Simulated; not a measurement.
A starting guess for Nb:

```yaml
crystal:
  lattice:
    - [2.94563, 0.00000, 0.00000]
    - [-1.47281, 2.55099, 0.00000]
    - [0.00000, 0.00000, 4.78250]
  atoms:
    - { symbol: Nb, position: [0.33333, 0.66667, 0.25000] }
    - { symbol: Nb, position: [0.66667, 0.33333, 0.75000] }
```

### Question
What pressure does plane-wave PAW r²SCAN find here?

### Answer
5.8 GPa.

### Question
Cell and atoms are relaxed under the start's symmetry. What changes?

### Answer
The volume grows by 3.3 % and the energy changes by -81 meV/atom; space group P6_3/mmc. Structure at the end of this first relaxation, on a 13×13×7 k-mesh:
```yaml
crystal:
  lattice:
    - [2.85664, 0.00000, 0.00000]
    - [-1.42832, 2.47392, 0.00000]
    - [0.00000, 0.00000, 5.25085]
  atoms:
    - { symbol: Nb, position: [0.33333, 0.66667, 0.25000] }
    - { symbol: Nb, position: [0.66667, 0.33333, 0.75000] }
```

The start of the workflow was typed in or built on a structure type; the Crystallography Open Database copy checked does not list it. It is not the phase usual at ambient conditions (space group No. 229). The r²SCAN relaxation kept the symmetry of its start; whether a distortion lowers the energy is not shown. The run is not spin-polarised.

Potentials: the later of the program's two PAW sets.
